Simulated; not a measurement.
Data sheet: Ge2BP (DFT)

Ge2BP:
```cif
data_B3Ge6P3
_chemical_formula_sum 'B3 P3 Ge6'
_space_group_name_H-M_alt 'R3m :H'
_space_group_IT_number 160
_space_group_name_Hall 'R 3 -2"'
_cell_length_a 3.58411
_cell_length_b 3.58411
_cell_length_c 17.97869
_cell_angle_alpha 90.000
_cell_angle_beta 90.000
_cell_angle_gamma 120.000
loop_
_atom_site_label
_atom_site_type_symbol
_atom_site_symmetry_multiplicity
_atom_site_Wyckoff_symbol
_atom_site_fract_x
_atom_site_fract_y
_atom_site_fract_z
_atom_site_occupancy
B1 B 3 a 0.00000 0.00000 0.99978 1
P1 P 3 a 0.00000 0.00000 0.10771 1
Ge1 Ge 3 a 0.00000 0.00000 0.50231 1
Ge2 Ge 3 a 0.00000 0.00000 0.64023 1
```
(The calculation used a cell of 4 atoms; values per cell refer to that cell.)

Space group R3m (No. 160); conventional cell a = b = 3.5841 Å, c = 17.9787 Å, α = β = 90.00°, γ = 120.00°.

Method: plane-wave PAW PBEsol. Geometry: relaxed at this level of theory. Other levels are named where they apply.

### Cell and energy

| Property | Result |
|---|---|
| Volume per atom | 16.67 Å³ |
| Density | 4.66 g/cm³ |
| Formation energy from the elements (no fitted shifts) | 0.064 eV/atom |

### Electronic structure

| Property | Value |
|---|---|
| Electronic character | metallic (no gap) |
| Density of states at the Fermi level | 0.09 states/eV per atom (mean over ±0.08 eV) |

### Mechanics

| Quantity | Result |
|---|---|
| Bulk modulus (Birch–Murnaghan fit) | 98.8 GPa |
| Pressure derivative B′ | 4.5 |

### Phonons

| Item | Value |
|---|---|
| Highest zone-centre frequency | 645 cm⁻¹ |
| Zone-centre stability | no imaginary mode at Γ |

The start of the workflow was typed in or built on a structure type; neither database checked (COD, Materials Project) lists it. Its standing as an ambient phase is unchecked. The PBEsol relaxation kept the symmetry of its start. As this level gives no gap, phonon frequencies hold no LO–TO term and depend on the k-mesh and smearing (Fermi–Dirac, 0.1 eV here). The references are the lowest solids computed at this level, not always the standard phases. Spin–orbit coupling is left out wherever it is not named.

Potentials: the earlier of the program's two PAW sets. The files were generated under PBE; for other functionals the program regenerates the frozen cores, and for LDA and PBEsol the local potential too.
